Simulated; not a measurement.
Polymorphs of WC, each relaxed with plane-wave PAW PBE:

A: P-6m2, a = b = 2.922 Å, c = 2.847 Å, α = β = 90.00°, γ = 120.00°

B: rock salt (Fm-3m), a = b = c = 4.3799 Å, α = β = γ = 90.00°

C: I4_1md, a = 2.8836 Å, b = 2.8836 Å, c = 10.1198 Å, α = 90.00°, β = 90.00°, γ = 90.00°

D: P6/mmm, a = b = 5.293 Å, c = 3.092 Å, α = β = 90.00°, γ = 120.00°

E: NiAs type (P6_3/mmc), a = b = 2.917 Å, c = 5.755 Å, α = β = 90.00°, γ = 120.00°

Order them by energy per atom at 0 K (lowest first) at the level PBE.

A (+0 meV/atom), C (+12 meV/atom), E (+205 meV/atom), B (+448 meV/atom), D (+1291 meV/atom)

Constructed cells (a structure type filled with these elements, in neither database checked): C; D; E. Not the usual ambient phase: B; C; D; E. All cells were relaxed under the symmetry of their starts (and spin orders); stability against distortions was not tested throughout. Rows with no word on spin ran without spin polarisation. Spin–orbit coupling is left out wherever it is not named.

Energies hold the estimated change up to a 700 eV cutoff; steps of a few meV lie near the error of the meshes.

Potentials: the later of the program's two PAW sets.
